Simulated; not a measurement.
Values for one crystal, relaxed and computed with r²SCAN (plane waves, PAW); other levels are named.

- Volume per atom = 23.92 Å³
- Band gap = 1.87 eV (direct)
- Valence-band maximum = at Γ
- Conduction-band minimum = at Γ
- Formation energy from the elements (no fitted shifts) = -2.42 eV/atom

**Question.** Pick the material that matches.
A) PbS, rock salt
B) MgCdS2, P4/mmm (Mg on 1d, Cd on 1a, S on 1b, S on 1c)
C) ZnS, NiAs type
D) Y2S3, P2_1/m (Pearson symbol mP30)

**Answer.** D, Y2S3, P2_1/m (Pearson symbol mP30)

The workflow started from a Materials Project entry (that database holds measured and hypothetical structures alike); the Crystallography Open Database files this formula in space group No. 11, but the cells were not matched. Its standing as an ambient phase is unchecked. Symmetry was held in the r²SCAN relaxation; its stability against distortions is not shown here. The run is not spin-polarised. The references are the lowest solids computed at this level, not always the standard phases. Spin–orbit coupling is left out wherever it is not named.

Potentials: the later of the program's two PAW sets.
